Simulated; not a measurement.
Relaxed-ion elastic tensor of AlB2 in space group P6/mmm (No. 191; Al on 1a, B on 2d) in GPa (Voigt order), DFT-r²SCAN with PAW potentials; density 3.19 g/cm³, 8.44 Å³ per atom.

```
 590  95.1   4.4   0.0   0.0   0.0
95.1   590   4.4   0.0   0.0   0.0
 4.4   4.4   408   0.0   0.0   0.0
 0.0   0.0   0.0  44.0   0.0   0.0
 0.0   0.0   0.0   0.0  44.0   0.0
 0.0   0.0   0.0   0.0   0.0   247
```

Q: Is the crystal mechanically stable?

A: Yes: the smallest eigenvalue of C is 44.0 GPa.

Q: Work out the Voigt, Reuss and Hill averages.

A: K_V = 200, K_R = 188, K_H = 194; G_V = 166, G_R = 86.5, G_H = 126 GPa.

Q: Give Young's modulus, Poisson's ratio, Pugh's ratio and the universal anisotropy index.

A: E = 9KG/(3K + G) = 311 GPa; ν = 0.23; K/G = 1.54 (brittle by the Pugh limit of 1.75); A_U = 5G_V/G_R + K_V/K_R − 6 = 4.66.

Q: Estimate the sound speeds and the Debye temperature.

A: v_l = √((K + 4G/3)/ρ) = 10700 m/s, v_t = √(G/ρ) = 6300 m/s, mean 6980 m/s; Θ = (h/k)(3n/4πV)^(1/3) v_m = 1020 K.

Q: Solve the Christoffel equation for the three sound speeds along x, y, z.

A: Eigenvalues of C_ijkl n_j n_l equal ρv². In km/s, slowest first: x 3.72, 8.81, 13.61; y 3.72, 8.81, 13.61; z 3.72, 3.72, 11.32.

Q: How much does each axis shrink under pressure?

A: Linear compressibilities β_i = Σ_j S_ij (j = 1 to 3): x 1.4, y 1.4, z 2.4 per TPa.

The cell was relaxed with r²SCAN under the symmetry of its start. As this level gives no gap, shear constants depend on the k-mesh and smearing (Fermi–Dirac, 0.1 eV here). On the denser mesh and wider smearing of the elastic run this cell carries a stress of 0.8 GPa.

Potentials: the earlier of the program's two PAW sets. The files were generated under PBE; for other functionals the program regenerates the frozen cores, and for LDA and PBEsol the local potential too.
